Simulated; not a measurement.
Input file for the program:

Input:
```yaml
crystal:
  lattice:
    - [-1.8925, 1.8925, 4.757]
    - [1.8925, -1.8925, 4.757]
    - [1.8925, 1.8925, -4.757]
  atoms:
    - { symbol: Ta, position: [0.625, 0.875, 0.75] }
    - { symbol: Ta, position: [0.375, 0.125, 0.25] }
    - { symbol: N, position: [0.4169, 0.6669, 0.75] }
    - { symbol: O, position: [0.1669, 0.9169, 0.25] }
    - { symbol: N, position: [0.5831, 0.3331, 0.25] }
    - { symbol: O, position: [0.8331, 0.0831, 0.75] }
kpoints:
  mp_grid: { grid: [9, 9, 9] }
basis: { xc_grid: 2 }
hamiltonian:
  xc: pbesol
  pseudopotentials: { paw: { folder: ./paw }, kind: paw }
scf:
  occupations: { method: gaussian, width: 0.05 }
relax:
  f_tol: 0.02
  max_steps: 150
  cell: {}
output: { eigenvalues: true }
```

Output (shortened):

```
basis.fft_grid_basis auto: the FFT boxes are laid along the combinations [[1, 0, 1], [0, 1, 1], [0, 0, 1]] of the cell's own vectors, 3.785, 3.785 and 5.458 Å …
Pseudopotential: Ta, paw, valence charge 13
Pseudopotential: N, paw, valence charge 5
Pseudopotential: O, paw, valence charge 6
Functional definition: PBEsol
Crystal: 6 atoms, lattice volume = 68.150 Å³
Basis set: ecut = 420 eV, 1323 PW (Γ), FFT grids on a1+a3, a2+a3, a3, exchange–correlation on 54×54×80 points (8 copies of the dense FFT grid, shifted against one another)
Bands: 30, of which v1, the nominal top of the filled ones, is band 24 counted from 1 (23 counted from 0)
Symmetry: 8 space group operations
Space group: Imma (ITA 74), of the structure as read, at distance tolerance 4.1e-5 Å
k-points: 125 of 729
SCF 1 converged in 8 iterations: F = -21498.508658 eV  dr2 = 1.07e-8
relax step   1: F+E_penalty+E_count = -21498.50865757 eV  Δ(F+E_penalty+E_count) = +0.000e0 eV  max|allowed force component| = 2.719e0 eV/Å  Δτ_max = 0.0000 Å  P = +40.660 GPa  Ω = 68.150 Å³  (8 SCF iters, dr2 threshold 1.00e-7 eV, accepted)
Crystal: 6 atoms, lattice volume = 76.662 Å³
Basis set: ecut = 420 eV, 1517 PW (Γ), FFT grids on a1+a3, a2+a3, a3, exchange–correlation on 54×54×80 points (8 copies of the dense FFT grid, shifted against one another)
SCF 2 converged in 8 iterations: F = -21499.731870 eV  dr2 = 2.46e-7
relax step   2: F+E_penalty+E_count = -21499.73186990 eV  Δ(F+E_penalty+E_count) = -1.223e0 eV  max|allowed force component| = 1.266e0 eV/Å  Δτ_max = 0.0572 Å  P = +0.643 GPa  Ω = 76.662 Å³  energy of the carried Pulay correction = -1.837e-2 eV  (8 SCF iters, …
Crystal: 6 atoms, lattice volume = 76.753 Å³
Basis set: ecut = 420 eV, 1521 PW (Γ), FFT grids on a1+a3, a2+a3, a3, exchange–correlation on 54×54×80 points (8 copies of the dense FFT grid, shifted against one another)
the search or the solves at the SCF's close seem to have found levels that the self-consistency loop had missed (the run counts 1) …
SCF 3 converged in 7 iterations: F = -21499.823543 eV  dr2 = 1.06e-7
relax step   3: F+E_penalty+E_count = -21499.82354331 eV  Δ(F+E_penalty+E_count) = -9.167e-2 eV  max|allowed force component| = 6.180e-1 eV/Å  Δτ_max = 0.0399 Å  P = -1.024 GPa  Ω = 76.753 Å³  energy of the carried Pulay correction = -1.855e-2 eV  (7 SCF …
Crystal: 6 atoms, lattice volume = 76.089 Å³
Basis set: ecut = 420 eV, 1493 PW (Γ), FFT grids on a1+a3, a2+a3, a3, exchange–correlation on 54×54×80 points (8 copies of the dense FFT grid, shifted against one another)
SCF 4 converged in 7 iterations: F = -21499.877215 eV  dr2 = 8.95e-8
relax step   4: F+E_penalty+E_count = -21499.87721512 eV  Δ(F+E_penalty+E_count) = -5.367e-2 eV  max|allowed force component| = 2.387e-1 eV/Å  Δτ_max = 0.0453 Å  P = +0.869 GPa  Ω = 76.089 Å³  energy of the carried Pulay correction = -1.720e-2 eV  (7 SCF …
Crystal: 6 atoms, lattice volume = 76.624 Å³
Basis set: ecut = 420 eV, 1509 PW (Γ), FFT grids on a1+a3, a2+a3, a3, exchange–correlation on 54×54×80 points (8 copies of the dense FFT grid, shifted against one another)
the search or the solves at the SCF's close seem to have found levels that the self-consistency loop had missed (the run counts 1) …
SCF 5 converged in 7 iterations: F = -21499.898015 eV  dr2 = 8.65e-8
relax step   5: F+E_penalty+E_count = -21499.89801549 eV  Δ(F+E_penalty+E_count) = -2.080e-2 eV  max|allowed force component| = 9.083e-2 eV/Å  Δτ_max = 0.0274 Å  P = +0.359 GPa  Ω = 76.624 Å³  energy of the carried Pulay correction = -1.829e-2 eV  (7 SCF …
Crystal: 6 atoms, lattice volume = 76.610 Å³
Basis set: ecut = 420 eV, 1501 PW (Γ), FFT grids on a1+a3, a2+a3, a3, exchange–correlation on 54×54×80 points (8 copies of the dense FFT grid, shifted against one another)
SCF 6 converged in 6 iterations: F = -21499.900678 eV  dr2 = 7.34e-8
relax step   6: F+E_penalty+E_count = -21499.90067826 eV  Δ(F+E_penalty+E_count) = -2.663e-3 eV  max|allowed force component| = 4.513e-2 eV/Å  Δτ_max = 0.0088 Å  P = -0.111 GPa  Ω = 76.610 Å³  energy of the carried Pulay correction = -1.826e-2 eV  (6 SCF …
Crystal: 6 atoms, lattice volume = 76.591 Å³
SCF 7 converged in 4 iterations: F = -21499.900825 eV  dr2 = 1.98e-7
relax step   7: F+E_penalty+E_count = -21499.90082519 eV  Δ(F+E_penalty+E_count) = -1.469e-4 eV  max|allowed force component| = 1.355e-3 eV/Å  Δτ_max = 0.0006 Å  P = -0.029 GPa  Ω = 76.591 Å³  energy of the carried Pulay correction = -1.822e-2 eV  (4 SCF …
Crystal: 6 atoms, lattice volume = 76.591 Å³
Basis set: ecut = 420 eV, 1501 PW (Γ), FFT grids on a1+a3, a2+a3, a3, exchange–correlation on 54×60×80 points (8 copies of the dense FFT grid, shifted against one another)
SCF 8 converged in 8 iterations: F = -21499.944372 eV  dr2 = 3.74e-12
relax step   8: F+E_penalty+E_count = -21499.94437156 eV  Δ(F+E_penalty+E_count) = -4.355e-2 eV  max|allowed force component| = 1.982e-3 eV/Å  Δτ_max = 0.0000 Å  P = +0.857 GPa  Ω = 76.591 Å³  stress off target by 1.22e0 GPa  SCF on the basis re-selected at …
Crystal: 6 atoms, lattice volume = 77.019 Å³
Basis set: ecut = 420 eV, 1525 PW (Γ), FFT grids on a1+a3, a2+a3, a3, exchange–correlation on 54×60×80 points (8 copies of the dense FFT grid, shifted against one another)
SCF 9 converged in 5 iterations: F = -21499.944030 eV  dr2 = 2.29e-7
relax step   9: F+E_penalty+E_count = -21499.94402985 eV  Δ(F+E_penalty+E_count) = +3.417e-4 eV  max|allowed force component| = 3.866e-2 eV/Å  Δτ_max = 0.0034 Å  P = -0.366 GPa  Ω = 77.019 Å³  energy of the carried Pulay correction = -9.433e-4 eV  (5 SCF …
Crystal: 6 atoms, lattice volume = 76.902 Å³
Basis set: ecut = 420 eV, 1517 PW (Γ), FFT grids on a1+a3, a2+a3, a3, exchange–correlation on 54×60×80 points (8 copies of the dense FFT grid, shifted against one another)
SCF 10 converged in 4 iterations: F = -21499.944742 eV  dr2 = 3.34e-7
relax step  10: F+E_penalty+E_count = -21499.94474234 eV  Δ(F+E_penalty+E_count) = -7.125e-4 eV  max|allowed force component| = 5.516e-3 eV/Å  Δτ_max = 0.0003 Å  P = +0.002 GPa  Ω = 76.902 Å³  energy of the carried Pulay correction = -6.945e-4 eV  (4 SCF …
Crystal: 6 atoms, lattice volume = 76.917 Å³
SCF 11 converged in 5 iterations: F = -21499.944720 eV  dr2 = 2.88e-9
relax step  11: F+E_penalty+E_count = -21499.94471969 eV  Δ(F+E_penalty+E_count) = +2.265e-5 eV  max|allowed force component| = 9.850e-3 eV/Å  Δτ_max = 0.0009 Å  P = -0.022 GPa  Ω = 76.917 Å³  energy of the carried Pulay correction = -7.330e-4 eV  (5 SCF …
Crystal: 6 atoms, lattice volume = 76.917 Å³
SCF 12 converged in 5 iterations: F = -21499.945429 eV  dr2 = 4.28e-11
relax step  12: F+E_penalty+E_count = -21499.94542892 eV  Δ(F+E_penalty+E_count) = -7.092e-4 eV  max|allowed force component| = 9.922e-3 eV/Å  Δτ_max = 0.0000 Å  P = -0.018 GPa  Ω = 76.917 Å³  stress off target by 4.63e-2 GPa  SCF on the basis re-selected at …
SCF converged after 5 iterations
Stability not checked: this state was not tested for a lower state beside it, because too few of the mixer's solves of this state at the end of the SCF gave a …
Free energy (F): -21499.945429 eV
Harris-Foulkes:  -21499.945429 eV  (|F-HF|=6.18e-11)
Internal energy: -21499.945429 eV  (E = F + TS)
E sigma→0 (E₀):  -21499.945429 eV
Fermi energy:    10.719265 eV
--- Per-component energies (eV) ---
  E_band       = -407.235927
  E_kinetic    = 1368.995222
  E_local      = -2986.743131  (includes V_loc(G=0)·N_el)
  E_nonlocal   = 161.918345
  E_hartree    = 1089.923929
  E_xc         = -893.178015
  E_vxc        = -793.437688  (∫ρ·V_xc dr)
  E_paw        = -16923.752074  (= ΣΔE_a)
  E_vpaw       = -337.820050  (= ΣTr[D̂ρ^β])
  E_aug_tail   = 0.003577  (compensation charges beyond the density's cutoff)
  E_ewald      = -3317.667482
  E_core_change = 0.554199  (= ΣΔE_core)
  E_smearing   =  0.000000  (= −TS)
  E_closure    =  0.000000  (closes the sum)
  Σ components = -21499.945429   (vs F -21499.945429, Δ=0.00e0)
--- Forces (eV/Å), atoms counted from 1 ---
  atom   1  Ta     0.00000000     0.00000000     0.00992233
  atom   2  Ta     0.00000000     0.00000000    -0.00992233
  atom   3  N      0.00000000     0.00000000     0.00789055
  atom   4  O      0.00000000     0.00000000    -0.00361749
  atom   5  N      0.00000000     0.00000000    -0.00789055
  atom   6  O      0.00000000     0.00000000     0.00361749
  max |Σ_I F_I| component: 1.73e-18 eV/Å
--- Stress (GPa, compression-positive) ---
        0.021165       0.000000       0.000000
        0.000000      -0.046311       0.000000
        0.000000       0.000000      -0.029965
  P = ⅓ Tr σ = -0.0184 GPa (-0.184 kbar)
--- Band table (eV; the first three rows and the last of 125) ---
  k-point 0: bands = ["-57.8174", "-57.7776", "-24.6635", "-24.4125", "-24.4109", "-24.3962", "-24.1705", "-24.1615", "-8.7467", "-7.9872", "-3.6318", "-3.0598", "4.2172", "4.4328", "6.3335", "6.4434", "6.5802", "6.9011", "6.9037", "7.9880", "8.3208", …
  k-point 1: bands = ["-57.8160", "-57.7787", "-24.6620", "-24.4312", "-24.4221", "-24.4127", "-24.1628", "-24.1610", "-8.6278", "-7.9023", "-3.5081", "-2.9465", "4.1448", "4.2544", "5.9602", "6.1668", "6.6793", "6.9204", "7.1230", "7.6171", "8.0979", …
  k-point 2: bands = ["-57.8121", "-57.7817", "-24.6579", "-24.4845", "-24.4500", "-24.4432", "-24.1635", "-24.1448", "-8.3107", "-7.6921", "-3.1639", "-2.6453", "3.6626", "4.3749", "5.3520", "5.7371", "6.1451", "6.6283", "6.9822", "7.3443", "7.7384", …
  k-point 124: bands = ["-57.8094", "-57.7856", "-24.5052", "-24.4654", "-24.4560", "-24.3567", "-24.3051", "-24.1432", "-8.6173", "-8.0210", "-3.5658", "-3.0622", "4.2604", "4.4184", "5.9076", "6.0410", "6.5484", "6.9002", "7.6587", "7.7862", "8.1274", …
--- Relaxed structure (10 steps of the walk, 10 accepted, 2 SCFs on fresh bases) ---
  F+E_penalty+E_count = -21499.94542892 eV   max|allowed force component| = 9.922e-3 eV/Å   (the final SCF, on the basis selected at the relaxed cell)
  cell:  # Å, volume = 76.9168 Å³
    - [-2.025203238243766, 1.903756351415462, 4.987481436115713]
    - [2.025203238243766, -1.903756351415462, 4.987481436115713]
    - [2.025203238243766, 1.903756351415462, -4.987481436115713]
  atoms:
    - { symbol: Ta, position: [0.610421059695814, 0.860421059695814, 0.7499999999999999] }
    - { symbol: Ta, position: [0.389578940304186, 0.13957894030418602, 0.24999999999999997] }
    - { symbol: N, position: [0.41306908892677463, 0.6630690889267746, 0.7499999999999999] }
    - { symbol: O, position: [0.16810825171952712, 0.918108251719527, 0.24999999999999997] }
    - { symbol: N, position: [0.5869309110732253, 0.33693091107322526, 0.24999999999999997] }
    - { symbol: O, position: [0.8318917482804731, 0.08189174828047302, 0.75] }
```

Cost: very roughly 5 core-minutes on shared cores.

The start of the workflow was typed in or built on a structure type; neither database checked (COD, Materials Project) lists it. COD files the formula under space group No. 12, 14, 191. Whether it is the stable phase at ambient conditions was not checked. Symmetry was held in the PBEsol relaxation; its stability against distortions is not shown here. No spin polarisation was allowed. Scalar-relativistic: spin–orbit coupling is off unless named, which matters more the heavier the elements.

Potentials: the earlier of the program's two PAW sets. The files were generated under PBE; for other functionals the program regenerates the frozen cores, and for LDA and PBEsol the local potential too.

The program is a plane-wave DFT code.
